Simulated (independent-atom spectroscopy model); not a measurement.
Photoelectron survey of Y₂Mn₂O₇

Material: Y₂Mn₂O₇, density 5.47 g/cm³ (from a DFT-relaxed cell). Peak areas are calculated for a homogeneous solid (computed cross sections, dipole angular factors, TPP-2M paths, tabulated binding energies of the elements, no chemical shifts). The TPP-2M gap parameter is set to 0, which shortens the paths if the solid is an insulator. At this photon energy non-dipole terms are ignored and TPP-2M is extrapolated. Listed are full shells bound by more than 14 eV, with kinetic energy above 150 eV and area above 1 % of the strongest (a doublet is listed only if both partners pass the cuts on binding and kinetic energy, and then whole if its stronger partner passes 1 %); Auger lines and the 2s levels of N, O and F are left out, and shallow levels are bands in real solids.

Conditions: photon energy 9251.7 eV, 60° between source and analyser.

```tsv
binding energy (eV)	assignment	relative intensity
23.1	Y 4p3/2	1.3
24.4	Y 4p1/2	0.71
43.8	Y 4s	2.0
47.2	Mn 3p	1.3
82.3	Mn 3s	2.8
155.8	Y 3d5/2	1.0
157.7	Y 3d3/2	0.72
298.8	Y 3p3/2	9.7
310.6	Y 3p1/2	5.5
392.0	Y 3s	12.8
532.0	O 1s	10.9
638.7	Mn 2p3/2	6.2
649.9	Mn 2p1/2	3.4
769.1	Mn 2s	18.5
2080.0	Y 2p3/2	54.5
2156.0	Y 2p1/2	30.5
2373.0	Y 2s	60.3
6539.0	Mn 1s	100.0
```

Task: How do the shares of the listed intensity compare with the atomic fractions?

Result: Y: 55.6 % of the intensity, 18.2 % of the atoms; Mn: 41.0 % of the intensity, 18.2 % of the atoms; O: 3.4 % of the intensity, 63.6 % of the atoms. Subshell cross sections and mean free paths differ from peak to peak.
